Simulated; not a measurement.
Input file for the program:

Input:
```yaml
crystal:
  lattice:
    - [6.3959383461, 0.0, 0.0]
    - [0.0, 6.3261452865, 0.0]
    - [-2.5578166074, 0.0, 5.9099075059]
  atoms:
    - { symbol: Te, position: [0.1560421272, 0.3754254825, 0.3659711726] }
    - { symbol: Te, position: [0.8439578728, 0.6245745175, 0.6340288274] }
    - { symbol: Te, position: [0.8439578728, 0.8754254825, 0.1340288274] }
    - { symbol: Te, position: [0.1560421272, 0.1245745175, 0.8659711726] }
    - { symbol: As, position: [0.3537762129, 0.643603766, 0.1691818835] }
    - { symbol: As, position: [0.6462237871, 0.356396234, 0.8308181165] }
    - { symbol: As, position: [0.6462237871, 0.143603766, 0.3308181165] }
    - { symbol: As, position: [0.3537762129, 0.856396234, 0.6691818835] }
    - { symbol: Ru, position: [0.2850104027, 0.9910674777, 0.2943720656] }
    - { symbol: Ru, position: [0.7149895973, 0.0089325223, 0.7056279344] }
    - { symbol: Ru, position: [0.7149895973, 0.4910674777, 0.2056279344] }
    - { symbol: Ru, position: [0.2850104027, 0.5089325223, 0.7943720656] }
kpoints:
  mp_grid: { grid: [5, 5, 5] }
hamiltonian:
  xc: r2scan
  pseudopotentials: { kind: paw }
scf:
  occupations: { method: gaussian, width: 0.01 }
relax:
  f_tol: 0.01
  max_steps: 60
  cell: { stress_tol: 0.015 }
output: { eigenvalues: true }
```

Output (shortened):

```
Pseudopotential: Te, paw, valence charge 16
Pseudopotential: As, paw, valence charge 15
Pseudopotential: Ru, paw, valence charge 16
Functional definition: r2SCAN
Crystal: 12 atoms, lattice volume = 239.125 Å³
Basis set: ecut = 500 eV, 6083 PW (Γ), exchange–correlation on 192×192×192 points (64 copies of the dense FFT grid, shifted against one another)
Bands: 113, of which v1, the nominal top of the filled ones, is band 94 counted from 1 (93 counted from 0)
Symmetry: 4 space group operations
Space group: P21/c (ITA 14), of the structure as read, at distance tolerance 6.2e-5 Å
k-points: 39 of 125
SCF iter   1: F=—  HF=-71005.987677 eV  |F-HF|=—  |Δ(HF+E_count)|=         —  Δρ=7.85e-3  dr2=6.46e-2  dr2_τ=1.21e-1  ethr=1.77e-3  ⟨swp⟩=6.0  Hψ=15584  notcnv=0  defer=34
preconditioner: auto → Resta (q_TF=auto, 2.621 Å⁻¹)
SCF iter   2: F=—  HF=-71006.125245 eV  |F-HF|=—  |Δ(HF+E_count)|=   1.38e-1  Δρ=4.68e-3  dr2=2.49e-2  dr2_τ=1.10e-3  ethr=3.43e-5  ⟨swp⟩=2.9  Hψ=8616  notcnv=0  defer=497
SCF iter   3: F=—  HF=-71006.131388 eV  |F-HF|=—  |Δ(HF+E_count)|=   6.14e-3  Δρ=2.40e-3  dr2=7.50e-3  dr2_τ=7.84e-4  ethr=1.32e-5  ⟨swp⟩=2.1  Hψ=5302  notcnv=0  defer=497
SCF iter   4: F=—  HF=-71006.133473 eV  |F-HF|=—  |Δ(HF+E_count)|=   2.09e-3  Δρ=6.53e-4  dr2=1.40e-3  dr2_τ=1.75e-4  ethr=3.99e-6  ⟨swp⟩=2.0  Hψ=7795  notcnv=0  defer=497
SCF iter   5: F=—  HF=-71006.133508 eV  |F-HF|=—  |Δ(HF+E_count)|=   3.41e-5  Δρ=2.08e-4  dr2=8.89e-5  dr2_τ=3.14e-6  ethr=7.44e-7  ⟨swp⟩=2.3  Hψ=5589  notcnv=0  defer=497
SCF iter   6: F=—  HF=-71006.133691 eV  |F-HF|=—  |Δ(HF+E_count)|=   1.84e-4  Δρ=5.36e-5  dr2=9.22e-6  dr2_τ=3.44e-7  ethr=4.73e-8  ⟨swp⟩=2.0  Hψ=6184  notcnv=0  defer=497
SCF iter   7: F=—  HF=-71006.133694 eV  |F-HF|=—  |Δ(HF+E_count)|=   2.51e-6  Δρ=1.39e-5  dr2=2.94e-7  dr2_τ=1.79e-8  ethr=4.91e-9  ⟨swp⟩=2.0  Hψ=5447  notcnv=0  defer=497
SCF iter   8: F=-71006.133694 eV  HF=-71006.133694 eV  |F-HF|=1.21e-8  |Δ(HF+E_count)|=   1.75e-7  Δρ=3.74e-6  dr2=2.33e-8  dr2_τ=1.95e-9  ethr=5.32e-11  ⟨swp⟩=10.8  Hψ=20294  notcnv=0
SCF 1 converged in 8 iterations: F = -71006.133694 eV  dr2 = 2.33e-8
relax step   1: F+E_penalty+E_count = -71006.13369380 eV  Δ(F+E_penalty+E_count) = +0.000e0 eV  max|allowed force component| = 3.551e-3 eV/Å  Δτ_max = 0.0000 Å  P = +0.010 GPa  Ω = 239.125 Å³  (8 SCF iters, dr2 threshold 1.00e-7 eV, accepted)
Crystal: 12 atoms, lattice volume = 239.202 Å³
iter 1 solved again at ethr=4.41e-8 eV; its pass at ethr=3.10e-3 eV (dr2=8.29e-5 eV) is discarded
SCF iter   1: F=—  HF=-71006.132600 eV  |F-HF|=—  |Δ(HF+E_count)|=         —  Δρ=3.45e-4  dr2=8.99e-5  dr2_τ=1.46e-3  ethr=4.41e-8  ⟨swp⟩=3.1  Hψ=17609  notcnv=0
preconditioner: auto → Resta (q_TF=auto, 2.621 Å⁻¹)
SCF iter   2: F=—  HF=-71006.133387 eV  |F-HF|=—  |Δ(HF+E_count)|=   7.87e-4  Δρ=1.86e-4  dr2=2.85e-5  dr2_τ=1.88e-6  ethr=4.41e-8  ⟨swp⟩=2.0  Hψ=8073  notcnv=0
SCF iter   3: F=—  HF=-71006.133383 eV  |F-HF|=—  |Δ(HF+E_count)|=   4.32e-6  Δρ=4.49e-5  dr2=2.74e-6  dr2_τ=4.44e-7  ethr=1.52e-8  ⟨swp⟩=2.0  Hψ=7792  notcnv=0
SCF iter   4: F=—  HF=-71006.133542 eV  |F-HF|=—  |Δ(HF+E_count)|=   1.59e-4  Δρ=1.79e-5  dr2=1.36e-6  dr2_τ=1.36e-7  ethr=1.46e-9  ⟨swp⟩=2.0  Hψ=7919  notcnv=0
SCF iter   5: F=—  HF=-71006.133541 eV  |F-HF|=—  |Δ(HF+E_count)|=   1.18e-7  Δρ=7.93e-6  dr2=1.88e-7  dr2_τ=1.65e-8  ethr=7.22e-10  ⟨swp⟩=2.0  Hψ=5243  notcnv=0
SCF iter   6: F=—  HF=-71006.133542 eV  |F-HF|=—  |Δ(HF+E_count)|=   2.13e-8  Δρ=2.72e-6  dr2=1.90e-8  dr2_τ=4.22e-10  ethr=9.98e-11  ⟨swp⟩=2.0  Hψ=7970  notcnv=0
SCF iter   7: F=-71006.133542 eV  HF=-71006.133542 eV  |F-HF|=2.18e-10  |Δ(HF+E_count)|=   3.83e-9  Δρ=8.31e-7  dr2=1.76e-9  dr2_τ=4.00e-11  ethr=1.16e-12  ⟨swp⟩=3.7  Hψ=19202  notcnv=0
SCF 2 converged in 7 iterations: F = -71006.133542 eV  dr2 = 1.76e-9
relax step   2: F+E_penalty+E_count = -71006.13354152 eV  Δ(F+E_penalty+E_count) = +1.523e-4 eV  max|allowed force component| = 1.516e-2 eV/Å  Δτ_max = 0.0022 Å  P = -0.027 GPa  Ω = 239.202 Å³  energy of the carried Pulay correction = -2.038e-5 eV  (7 SCF …
Crystal: 12 atoms, lattice volume = 239.153 Å³
iter 1 solved again at ethr=2.71e-8 eV; its pass at ethr=3.10e-3 eV (dr2=5.09e-5 eV) is discarded
SCF iter   1: F=—  HF=-71006.133046 eV  |F-HF|=—  |Δ(HF+E_count)|=         —  Δρ=2.71e-4  dr2=5.52e-5  dr2_τ=9.22e-4  ethr=2.71e-8  ⟨swp⟩=3.0  Hψ=19692  notcnv=0
preconditioner: auto → Resta (q_TF=auto, 2.621 Å⁻¹)
SCF iter   2: F=—  HF=-71006.133544 eV  |F-HF|=—  |Δ(HF+E_count)|=   4.97e-4  Δρ=1.46e-4  dr2=1.79e-5  dr2_τ=1.15e-6  ethr=2.71e-8  ⟨swp⟩=2.0  Hψ=8073  notcnv=0
SCF iter   3: F=—  HF=-71006.133542 eV  |F-HF|=—  |Δ(HF+E_count)|=   2.04e-6  Δρ=3.69e-5  dr2=2.08e-6  dr2_τ=3.27e-7  ethr=9.50e-9  ⟨swp⟩=2.1  Hψ=7811  notcnv=0
SCF iter   4: F=—  HF=-71006.133700 eV  |F-HF|=—  |Δ(HF+E_count)|=   1.58e-4  Δρ=1.86e-5  dr2=1.46e-6  dr2_τ=1.59e-7  ethr=1.10e-9  ⟨swp⟩=2.0  Hψ=7976  notcnv=0
SCF iter   5: F=—  HF=-71006.133700 eV  |F-HF|=—  |Δ(HF+E_count)|=   1.67e-7  Δρ=5.98e-6  dr2=1.00e-7  dr2_τ=5.86e-9  ethr=7.76e-10  ⟨swp⟩=2.0  Hψ=5118  notcnv=0
SCF iter   6: F=—  HF=-71006.133700 eV  |F-HF|=—  |Δ(HF+E_count)|=   2.18e-8  Δρ=1.85e-6  dr2=7.88e-9  dr2_τ=2.44e-10  ethr=5.34e-11  ⟨swp⟩=2.0  Hψ=7427  notcnv=0
SCF iter   7: F=—  HF=-71006.133700 eV  |F-HF|=—  |Δ(HF+E_count)|=   2.21e-9  Δρ=5.43e-7  dr2=6.83e-10  dr2_τ=2.27e-11  ethr=4.19e-12  ⟨swp⟩=2.0  Hψ=7333  notcnv=0
SCF iter   8: F=—  HF=-71006.133700 eV  |F-HF|=—  |Δ(HF+E_count)|=  1.16e-10  Δρ=1.64e-7  dr2=6.10e-11  dr2_τ=1.93e-12  ethr=1.00e-12  ⟨swp⟩=2.1  Hψ=6816  notcnv=0
SCF iter  10: F=-71006.133700 eV  HF=-71006.133700 eV  |F-HF|=4.37e-11  |Δ(HF+E_count)|=  1.46e-11  Δρ=1.89e-8  dr2=5.64e-13  dr2_τ=3.12e-14  ethr=1.00e-12  ⟨swp⟩=5.0  Hψ=17043  notcnv=0
SCF 3 converged in 10 iterations: F = -71006.133700 eV  dr2 = 5.64e-13
relax step   3: F+E_penalty+E_count = -71006.13369958 eV  Δ(F+E_penalty+E_count) = -5.777e-6 eV  max|allowed force component| = 1.072e-3 eV/Å  Δτ_max = 0.0004 Å  P = -0.001 GPa  Ω = 239.153 Å³  energy of the carried Pulay correction = -7.823e-6 eV  (10 SCF iters, accepted)
Crystal: 12 atoms, lattice volume = 239.153 Å³
iter 1 solved again at ethr=2.80e-8 eV; its pass at ethr=3.10e-3 eV (dr2=5.26e-5 eV) is discarded
SCF iter   1: F=—  HF=-71006.133543 eV  |F-HF|=—  |Δ(HF+E_count)|=         —  Δρ=1.88e-5  dr2=1.51e-8  dr2_τ=6.48e-10  ethr=2.80e-8  ⟨swp⟩=4.1  Hψ=31145  notcnv=0
preconditioner: auto → Resta (q_TF=auto, 2.621 Å⁻¹)
SCF iter   2: F=—  HF=-71006.133706 eV  |F-HF|=—  |Δ(HF+E_count)|=   1.63e-4  Δρ=9.50e-6  dr2=3.88e-9  dr2_τ=4.82e-8  ethr=8.04e-12  ⟨swp⟩=3.0  Hψ=9117  notcnv=0
SCF iter   3: F=—  HF=-71006.133708 eV  |F-HF|=—  |Δ(HF+E_count)|=   1.78e-6  Δρ=6.87e-7  dr2=7.66e-10  dr2_τ=3.04e-10  ethr=2.07e-12  ⟨swp⟩=2.0  Hψ=5889  notcnv=0
SCF iter   4: F=—  HF=-71006.133708 eV  |F-HF|=—  |Δ(HF+E_count)|=   5.33e-9  Δρ=1.53e-7  dr2=2.49e-11  dr2_τ=1.58e-11  ethr=1.00e-12  ⟨swp⟩=1.5  Hψ=4463  notcnv=0
SCF iter   5: F=-71006.133708 eV  HF=-71006.133708 eV  |F-HF|=0.00e0  |Δ(HF+E_count)|=  2.33e-10  Δρ=5.65e-8  dr2=4.07e-12  dr2_τ=5.12e-13  ethr=1.00e-12  ⟨swp⟩=6.2  Hψ=18227  notcnv=0
SCF 4 converged in 5 iterations: F = -71006.133708 eV  dr2 = 4.07e-12
relax step   4: F+E_penalty+E_count = -71006.13370804 eV  Δ(F+E_penalty+E_count) = -8.455e-6 eV  max|allowed force component| = 1.072e-3 eV/Å  Δτ_max = 0.0000 Å  P = -0.001 GPa  Ω = 239.153 Å³  stress off target by 4.17e-3 GPa  SCF on the basis re-selected at …
basis re-selected at this cell: Δ(F+E_penalty+E_count) = -8.455e-6 eV, ΔP = +0.000 GPa vs the last step
the relaxation is at rest under the 4 symmetry operations that the run kept from its start: a minimum is not shown …
SCF converged after 5 iterations
Stability not checked: this state was not tested for a lower state beside it, because too few of the mixer's solves of this state at the end of the SCF gave a …
Free energy (F): -71006.133708 eV
Harris-Foulkes:  -71006.133708 eV  (|F-HF|=0.00e0)
Internal energy: -71006.133708 eV  (E = F + TS)
E sigma→0 (E₀):  -71006.133708 eV
Fermi energy:    14.469637 eV
--- Per-component energies (eV) ---
  E_band       = -2312.100286
  E_kinetic    = 3203.496070
  E_local      = -17162.191969  (includes V_loc(G=0)·N_el)
  E_nonlocal   = -2540.769183
  E_hartree    = 8769.166966
  E_xc         = -1498.632682
  E_vxc        = -1857.477404  (∫ρ·V_xc dr)
  E_paw        = -40061.807528  (= ΣΔE_a)
  E_vpaw       = -1613.298763  (= ΣTr[D̂ρ^β])
  E_aug_tail   = 0.000173  (compensation charges beyond the density's cutoff)
  E_vtau       = 119.806774  (kinetic-family band-sum trace: ∫τ·v_τ [+ j·A + Jᵃ·Aᵃ] dr)
  E_ewald      = -21709.461523
  E_core_change = -5.934032  (= ΣΔE_core)
  E_smearing   =  0.000000  (= −TS)
  E_closure    = 0.000000  (closes the sum)
  Σ components = -71006.133708   (vs F -71006.133708, Δ=0.00e0)
  [band-id]    e_kinetic+e_local+e_nonlocal+2·e_hartree+e_vxc+e_vpaw+e_augmentation_tail+e_vtau = -2312.100371   (vs E_band -2312.100286, Δ=-8.51e-5)
--- Forces (eV/Å), atoms counted from 1 ---
  atom   1  Te    -0.00023197     0.00027990    -0.00004285
  atom   2  Te     0.00023197    -0.00027990     0.00004285
  atom   3  Te     0.00023197     0.00027990     0.00004285
  atom   4  Te    -0.00023197    -0.00027990    -0.00004285
  atom   5  As     0.00096583     0.00040880    -0.00107174
  atom   6  As    -0.00096583    -0.00040880     0.00107174
  atom   7  As    -0.00096583     0.00040880     0.00107174
  atom   8  As     0.00096583    -0.00040880    -0.00107174
  atom   9  Ru     0.00044726    -0.00024004     0.00088541
  atom  10  Ru    -0.00044726     0.00024004    -0.00088541
  atom  11  Ru    -0.00044726    -0.00024004    -0.00088541
  atom  12  Ru     0.00044726     0.00024004     0.00088541
  max |Σ_I F_I| component: 3.25e-19 eV/Å
--- Stress (GPa, compression-positive) ---
       -0.002368       0.000000       0.002209
        0.000000      -0.000532       0.000000
        0.002209       0.000000      -0.001469
  P = ⅓ Tr σ = -0.0015 GPa (-0.015 kbar)
--- Band table (eV; the first three rows and the last of 39) ---
  k-point 0: bands = ["-60.1717", "-60.1714", "-60.1619", "-60.1619", "-29.5620", "-29.5609", "-29.4826", "-29.4818", "-29.4687", "-29.4686", "-29.4433", "-29.4415", "-29.3643", "-29.3626", "-29.3535", "-29.3531", "-23.8788", "-23.8774", "-23.8739", …
  k-point 1: bands = ["-60.1717", "-60.1714", "-60.1620", "-60.1620", "-29.5613", "-29.5604", "-29.4826", "-29.4820", "-29.4686", "-29.4685", "-29.4437", "-29.4422", "-29.3641", "-29.3627", "-29.3535", "-29.3532", "-23.8784", "-23.8771", "-23.8745", …
  k-point 2: bands = ["-60.1715", "-60.1715", "-60.1620", "-60.1620", "-29.5600", "-29.5597", "-29.4826", "-29.4824", "-29.4684", "-29.4684", "-29.4442", "-29.4436", "-29.3636", "-29.3631", "-29.3535", "-29.3533", "-23.8775", "-23.8763", "-23.8760", …
  k-point 38: bands = ["-60.1716", "-60.1715", "-60.1620", "-60.1620", "-29.5609", "-29.5608", "-29.4824", "-29.4823", "-29.4685", "-29.4685", "-29.4431", "-29.4429", "-29.3635", "-29.3633", "-29.3534", "-29.3533", "-23.8780", "-23.8776", "-23.8743", …
--- Relaxed structure (3 steps of the walk, 2 accepted, 1 SCFs on fresh bases) ---
  F+E_penalty+E_count = -71006.13370804 eV   max|allowed force component| = 1.072e-3 eV/Å   (the final SCF, on the basis selected at the relaxed cell)
  cell:  # Å, volume = 239.1533 Å³
    - [6.395614251606086, 1.4728700492543667e-19, 0.0006633217004987124]
    - [1.456797957628695e-19, 6.326877123190802, 0.0]
    - [-2.5570740823913907, 0.0, 5.909968444092215]
  atoms:
    - { symbol: Te, position: [0.15606014933992338, 0.37536382389853834, 0.3659744685415915] }
    - { symbol: Te, position: [0.8439398506600766, 0.6246361761014616, 0.6340255314584085] }
    - { symbol: Te, position: [0.8439398506600766, 0.8753638238985383, 0.13402553145840854] }
    - { symbol: Te, position: [0.15606014933992332, 0.12463617610146163, 0.8659744685415912] }
    - { symbol: As, position: [0.35378812241521923, 0.6435974385462822, 0.16914405772707483] }
    - { symbol: As, position: [0.6462118775847807, 0.35640256145371774, 0.8308559422729251] }
    - { symbol: As, position: [0.6462118775847807, 0.1435974385462822, 0.33085594227292514] }
    - { symbol: As, position: [0.3537881224152192, 0.8564025614537176, 0.6691440577270747] }
    - { symbol: Ru, position: [0.2850084435011976, 0.9910246580896709, 0.29434083809309286] }
    - { symbol: Ru, position: [0.7149915564988024, 0.008975341910329155, 0.705659161906907] }
    - { symbol: Ru, position: [0.7149915564988024, 0.4910246580896708, 0.20565916190690714] }
    - { symbol: Ru, position: [0.2850084435011976, 0.5089753419103291, 0.7943408380930927] }
```

Cost: very roughly 8 core-minutes on shared cores.

Space group P2_1/c. The first step of the workflow began from a Materials Project structure, measured or hypothetical; the Crystallography Open Database copy checked does not list it. Whether it is the stable phase at ambient conditions was not checked. Symmetry was held in the r²SCAN relaxation; its stability against distortions is not shown here. The run is not spin-polarised. Scalar-relativistic: spin–orbit coupling is off unless named, which matters more the heavier the elements.

Potentials: the later of the program's two PAW sets.

The program is a plane-wave DFT code.
